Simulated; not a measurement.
V$_{2}$CdO$_{6}$:
```
CELL_PARAMETERS angstrom
      5.03833     1.78600     0.00000
     -5.03833     1.78600     0.00000
     -1.42571     0.00000     6.96052
ATOMIC_POSITIONS crystal
  V  0.24172 0.75828 0.17682
  V  0.75828 0.24172 0.82318
  Cd 0.00000 0.00000 0.50000
  O  0.09710 0.90290 0.24640
  O  0.90290 0.09710 0.75360
  O  0.24120 0.75880 0.89546
  O  0.75880 0.24120 0.10454
  O  0.36841 0.63159 0.37180
  O  0.63159 0.36841 0.62820
```

Relaxed with PBEsol. Special points in fractions of this cell's reciprocal vectors: Γ (0.000, 0.000, 0.000); C (0.283, 0.283, 0.000); C2 (-0.283, 0.717, 0.000); Y2 (-0.500, 0.500, 0.000); M2 (-0.500, 0.500, 0.500); D (-0.273, 0.727, 0.500); D2 (0.273, 0.273, 0.500); A (0.000, 0.000, 0.500); L2 (0.000, 0.500, 0.500); V2 (0.000, 0.500, 0.000).

### Question
List the band energies nearest the valence-band maximum at these points for the unnamed program at the PBEsol level (PAW).

### Answer
In eV from the valence-band maximum; about four levels below and three above (degenerate sets whole), none deeper than 8.9 eV; points with the same levels are listed once.

```json
[
 {"k": "Γ", "below": "-0.95 -0.87 -0.74 -0.10", "above": "2.71 3.34 3.92"},
 {"k": "C", "below": "-0.82 -0.72 -0.29 -0.10", "above": "2.58 2.69 3.61"},
 {"k": "Y2", "below": "-1.00 -0.85 -0.25 -0.18", "above": "3.13 3.15 3.70"},
 {"k": "M2", "below": "-0.84 -0.70 -0.37 -0.20", "above": "2.91 3.32 3.61"},
 {"k": "D", "below": "-0.69 -0.61 -0.58 -0.19", "above": "2.67 2.80 3.64"},
 {"k": "A", "below": "-1.19 -0.86 -0.58 -0.06", "above": "2.90 3.18 3.76"},
 {"k": "L2", "below": "-0.84 -0.61 -0.49 -0.12", "above": "2.73 2.74 3.66"},
 {"k": "V2", "below": "-0.81 -0.66 -0.48 0.00", "above": "2.54 2.73 3.70"}
]
```

Space group C2/m. The workflow started from a Materials Project entry (that database holds measured and hypothetical structures alike); the Crystallography Open Database files this formula in space group No. 12, but the cells were not matched. Whether it is the stable phase at ambient conditions was not checked. The cell was relaxed with PBEsol under the symmetry of its start; its stability against distortions is not shown here. No spin polarisation was allowed. No Hubbard U is applied. Spin–orbit coupling is left out wherever it is not named.

Potentials: the later of the program's two PAW sets.
